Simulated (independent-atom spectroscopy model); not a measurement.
## CeGeIr: electron backscattering and penetration

Material: CeGeIr, density 11.481 g/cm³ (from a cell in the Crystallography Open Database). Monte Carlo simulation with 6000 electron tracks, free-atom Dirac elastic cross sections and the Joy-Luo stopping power; no straggling, secondaries or channelling.

Input settings:

```yaml
task: "sem"
elements: ["Ce", "Ge", "Ir"]
counts: [1, 1, 1]
density: 11.481   # g/cm^3
beam_energy: [5, 10, 15]   # keV
tilt: 0   # deg
```

Beam tilt 0° from the normal.

```csv
beam (keV),backscatter coefficient,mean exit energy / beam energy,depth holding 99 % of tracks (nm),median deposition depth (nm),radius holding 90 % of exits (nm)
5,0.40,0.73,110,30,50
10,0.41,0.75,300,85,150
15,0.43,0.75,550,160,280
```

Run: 0.92 s of CPU time on 1 thread of Intel(R) Xeon(R) Processor @ 2.60GHz (shared host), peak memory 0.87 GiB.
